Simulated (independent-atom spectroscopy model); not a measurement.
## X-ray reflectivity of MgF₂ / GaN

Model calculation of the specular X-ray reflectivity by Parratt recursion with Névot-Croce roughness and Henke factors; no beam divergence or background; θ is the grazing angle of incidence, not 2θ. Photon energy 8047.8 eV; layers from the top.

```
layer  density (g/cm³)  thickness (nm)  roughness of its top (nm)
 MgF₂             2.79            12.4                       0.49
  GaN             6.15       substrate                       0.46
```

(θ (°), log₁₀ R): (0.100, 0.00), (0.150, -0.01), (0.200, -0.01), (0.250, -0.02), (0.300, -0.08), (0.350, -0.72), (0.400, -1.11), (0.450, -1.44), (0.500, -1.92), (0.550, -2.78), (0.600, -3.70), (0.650, -2.77), (0.700, -2.56), (0.750, -2.60), (0.800, -2.83), (0.850, -3.29), (0.900, -4.34), (0.950, -4.33), (1.000, -3.61), (1.050, -3.42), (1.100, -3.45), (1.150, -3.66), (1.200, -4.11), (1.250, -5.22), (1.300, -4.99), (1.350, -4.30), (1.400, -4.10), (1.450, -4.12), (1.500, -4.32), (1.550, -4.75), (1.600, -5.82), (1.650, -5.65), (1.700, -4.94), (1.750, -4.73), (1.800, -4.73), (1.850, -4.91), (1.900, -5.32), (1.950, -6.30), (2.000, -6.32), (2.050, -5.56), (2.100, -5.33), (2.150, -5.32), (2.200, -5.49), (2.250, -5.87), (2.300, -6.75), (2.350, -7.00), (2.400, -6.18), (2.450, -5.93), (2.500, -5.91), (2.550, -6.06)

The reflectivity stays below one half from 0.35° on. Away from its ends the grid shows 6 minima deeper than 0.02 in log₁₀ R, and log₁₀ R is -6.1 at 2.55°.
